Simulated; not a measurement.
## Varying the input for K$_{2}$PdC$_{2}$

The reference input for the program (plane-wave DFT with PAW):

```yaml
crystal:
  lattice:
    - [5.1181840614, 0.0, 0.0]
    - [-2.5590920307, 4.4324774185, 0.0]
    - [0.0, 0.0, 5.25813718]
  atoms:
    - { symbol: K, position: [0.66666667, 0.33333333, 0.72019821] }
    - { symbol: K, position: [0.33333333, 0.66666667, 0.27980179] }
    - { symbol: Pd, position: [0.0, 0.0, 0.0] }
    - { symbol: C, position: [0.0, 0.0, 0.62019678] }
    - { symbol: C, position: [0.0, 0.0, 0.37980322] }
basis:
  ecutwfc: 420
kpoints:
  mp_grid: { grid: [3, 3, 4] }
hamiltonian:
  xc: pbe
scf:
  occupations: { method: gaussian, width: 0.1 }
output:
  forces: true
  stress: true
  eigenvalues: true
```

Command:

```bash
dft run input.yaml --threads 1 --pin off --max-ram 1331MiB --backend cpu --events-out ev --progress --plain --runs-dir out
```

The run converges in 6 SCF iterations on 10 irreducible k-points: pressure 1.18 GPa, largest force 0.205 eV/Å, gap on the sampled k-points 1.74 eV.

Settings here are deliberately varied, not converged. Each trial's input is given as a difference from the reference's; energies are extrapolated to zero smearing where there is one, and pressure is positive in compression.

Trial 1:

```diff
 basis:
+  precision: f64
 hamiltonian:
+  pseudopotentials: { kind: nc, source: vasp }
 scf:
+  max_iter: 77
```

The program refuses the input:

```text
Error: YAML parse error: error: line 19 column 41: unknown variant `vasp`, expected one of jth, dft, spms
```

Next try, with these keys changed back:

```diff
 hamiltonian:
-  pseudopotentials: { kind: nc, source: vasp }
```

The run converges in 6 SCF iterations on 10 irreducible k-points: the reference's energy to 0.01 meV per atom, pressure 1.18 GPa, largest force 0.205 eV/Å, gap on the sampled k-points 1.74 eV.

Trial 2:

```diff
 hamiltonian:
-  xc: pbe
+  xc: pbesol
 scf:
+  mixing: { beta: 0.032 }
+  max_iter: 55
```

The run converges in 8 SCF iterations on 10 irreducible k-points: pressure -0.56 GPa, largest force 0.513 eV/Å, gap on the sampled k-points 1.70 eV.

Trial 3:

```diff
+magnetization:
+  spin_polarized: true
+  initial_magnetization: 3.0
+  spin_locking: { lock_magnetization: hard }
```

The run converges in 15 SCF iterations on 10 irreducible k-points: energy 905 meV per atom above the reference, pressure 3.33 GPa, largest force 2.940 eV/Å, cell moment 3.00 μB. It warns that the SCF threshold is loose for the stress.

Trial 4:

```diff
 basis:
-  ecutwfc: 420
+  ecutwfc: 560
```

The run converges in 7 SCF iterations on 10 irreducible k-points: energy 1.77 meV per atom below the reference, pressure 1.17 GPa, largest force 0.201 eV/Å, gap on the sampled k-points 1.74 eV.

Trial 5:

```diff
 scf:
-  occupations: { method: gaussian, width: 0.1 }
+  occupations: { method: fermi_dirac, width: "3000 K" }
```

The run converges in 6 SCF iterations on 10 irreducible k-points: energy 3.82 meV per atom above the reference, pressure 1.20 GPa, largest force 0.276 eV/Å.

Trial 6:

```diff
 basis:
+  ecutrho_ratio: 6
 output:
+  efg: {}
```

The run converges in 6 SCF iterations on 10 irreducible k-points: the reference's energy to 0.01 meV per atom, pressure 1.18 GPa, largest force 0.205 eV/Å, gap on the sampled k-points 1.74 eV. It warns that field gradients leave spin–orbit coupling out.

Trial 7:

```diff
 basis:
-  ecutwfc: 420
+  ecutwfc: "23 Ry"
+  ecutrho_ratio: 4
 kpoints:
-  mp_grid: { grid: [3, 3, 4] }
+  mp_grid: { grid: [3, 3, 1] }
 hamiltonian:
-  xc: pbe
+  xc: revpbe
 scf:
-  occupations: { method: gaussian, width: 0.1 }
+  occupations: { method: gaussian, width: 0.042 }
```

The run converges in 7 SCF iterations on 3 irreducible k-points: pressure -0.20 GPa, largest force 4.420 eV/Å, gap on the sampled k-points 3.53 eV. It warns that the cutoff lies under the recommended one, 420 eV for these potentials. Forces of revPBE on these PAW sets can be off by 10 %.

Trial 8 (atoms moved):

```diff
 crystal:
   atoms:
-    - { symbol: K, position: [0.66666667, 0.33333333, 0.72019821] }
-    - { symbol: K, position: [0.33333333, 0.66666667, 0.27980179] }
-    - { symbol: Pd, position: [0.0, 0.0, 0.0] }
-    - { symbol: C, position: [0.0, 0.0, 0.62019678] }
-    - { symbol: C, position: [0.0, 0.0, 0.37980322] }
+    - { symbol: K, position: [0.6638460257, 0.3338416, 0.7239489003] }
+    - { symbol: K, position: [0.3261813485, 0.6610457436, 0.2786042106] }
+    - { symbol: Pd, position: [-0.0103148416, 0.0040373541, -0.0011992249] }
+    - { symbol: C, position: [0.0007269843, -0.0036204123, 0.6171278487] }
+    - { symbol: C, position: [0.0058769011, 0.0091846413, 0.3775053984] }
 basis:
+  ecutrho_ratio: 6
 kpoints:
-  mp_grid: { grid: [3, 3, 4] }
+  mp_grid: { grid: [1, 2, 3] }
 output:
-  stress: true
+  stress: false
```

The run converges in 8 SCF iterations on 4 irreducible k-points: energy 72.5 meV per atom below the reference, largest force 0.638 eV/Å, gap on the sampled k-points 2.40 eV.

Wall time of the runs with 5 atoms in the input, where recorded: revPBE single point, 2.2 s; PBEsol single point, 4.4 s; PBE single point (7 runs), 3.6 to 15 s each. They ran on one thread (processor not recorded). This isn't a like-for-like benchmark. The program was a development build.
